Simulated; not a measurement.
CdTe (wurtzite, P6_3mc) under volume change, PBEsol (plane waves, PAW), shape and atoms relaxed at each volume.

```json
[
 {"V (Å³/atom)": "31.106", "E − E(relaxed) (meV/atom)": "42.5", "P (GPa)": "4.85", "gap on the k-mesh (eV)": "0.97"},
 {"V (Å³/atom)": "32.131", "E − E(relaxed) (meV/atom)": "17.8", "P (GPa)": "2.95", "gap on the k-mesh (eV)": "0.88"},
 {"V (Å³/atom)": "33.157", "E − E(relaxed) (meV/atom)": "4.2", "P (GPa)": "1.35", "gap on the k-mesh (eV)": "0.78"},
 {"V (Å³/atom)": "34.182", "E − E(relaxed) (meV/atom)": "0.0", "P (GPa)": "0.00", "gap on the k-mesh (eV)": "0.69"},
 {"V (Å³/atom)": "35.208", "E − E(relaxed) (meV/atom)": "3.7", "P (GPa)": "-1.13", "gap on the k-mesh (eV)": "0.60"},
 {"V (Å³/atom)": "36.233", "E − E(relaxed) (meV/atom)": "14.1", "P (GPa)": "-2.08", "gap on the k-mesh (eV)": "0.51"},
 {"V (Å³/atom)": "37.259", "E − E(relaxed) (meV/atom)": "30.1", "P (GPa)": "-2.88", "gap on the k-mesh (eV)": "0.44"}
]
```

### Question
What does a third-order Birch–Murnaghan fit give for V₀, B₀ and B′?

### Answer
V₀ = 34.18 Å³/atom, B₀ = 41.1 GPa, B′ = 4.8.

### Question
How does the gap respond to pressure near equilibrium?

### Answer
dE_g/d ln V ≈ -3.0 eV, so dE_g/dP = −(dE_g/d ln V)/B₀ ≈ 73 meV/GPa (for the gap sampled on this mesh).

The workflow started from a Materials Project entry (that database holds measured and hypothetical structures alike); the Crystallography Open Database copy checked does not list it. It is not the phase usual at ambient conditions (space group No. 216). The cell was relaxed with PBEsol under the symmetry of its start; whether a distortion lowers the energy is not shown. Scalar-relativistic: spin–orbit coupling is off unless named, which matters more the heavier the elements.

Potentials: the earlier of the program's two PAW sets. The files were generated under PBE; for other functionals the program regenerates the frozen cores, and for LDA and PBEsol the local potential too.
